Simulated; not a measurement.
Input:

MgTe:
```
MgTe
1.0
    4.57356     0.00000     0.00000
   -2.28678     3.96082     0.00000
    0.00000     0.00000    22.38806
Mg Te
6 6
Direct
  0.00000   0.00000   0.99967
  0.00000   0.00000   0.49967
  0.66667   0.33333   0.83327
  0.33333   0.66667   0.33327
  0.66667   0.33333   0.16659
  0.33333   0.66667   0.66659
  0.00000   0.00000   0.87455
  0.00000   0.00000   0.37455
  0.66667   0.33333   0.70814
  0.33333   0.66667   0.20814
  0.66667   0.33333   0.04148
  0.33333   0.66667   0.54148
```

This is the r²SCAN-relaxed structure. Cartesian axes are those of the cell as given.

### Question
All from plane-wave PAW r²SCAN, unless another level is named. Give the hole effective mass with spin–orbit coupling, band 1 of 2 at the edge.

### Answer
2.0 along z (mₑ).

### Question
Give the electron effective mass.

### Answer
0.19 mₑ (isotropic).

### Question
Predict the valence-band maximum.

### Answer
at Γ.

Space group P6_3mc. A made-up cell: these elements were put on the sites of a structure type; the Crystallography Open Database files this formula in space group No. 186, but the cells were not matched. Whether it is the stable phase at ambient conditions was not checked. The r²SCAN relaxation kept the symmetry of its start; whether a distortion lowers the energy is not shown. Scalar-relativistic: spin–orbit coupling is off unless named, which matters more the heavier the elements.

Potentials: the later of the program's two PAW sets.

Edges and masses are those of Kohn–Sham bands, whose gap is no quasiparticle gap.
